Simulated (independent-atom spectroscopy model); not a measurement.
Ion backscattering of Dy₂Mn₁₂P₇

Material: Dy₂Mn₁₂P₇, density 7.388 g/cm³ (from a DFT-relaxed cell). Simulated ion backscattering from a thin film (Rutherford cross sections with L'Ecuyer screening, mean atomic weights, no energy loss or resonances); ideal resolution, and atoms about as light as the ion give no peak.

Conditions: 1 MeV ⁴He ions, scattering angle 150°.

| energy (keV) | assignment | relative intensity | kinematic factor | cross section (b/sr) |
| --- | --- | --- | --- | --- |
| 616 | P | 18.0 | 0.6156 | 1.30 |
| 762 | Mn | 87.1 | 0.7615 | 3.66 |
| 912 | Dy | 100.0 | 0.9122 | 25.2 |

Task: How do the shares of the listed intensity compare with the atomic fractions?

Result: Dy: 48.8 % of the intensity, 9.5 % of the atoms; Mn: 42.5 % of the intensity, 57.1 % of the atoms; P: 8.8 % of the intensity, 33.3 % of the atoms. The Rutherford cross section grows roughly as Z².
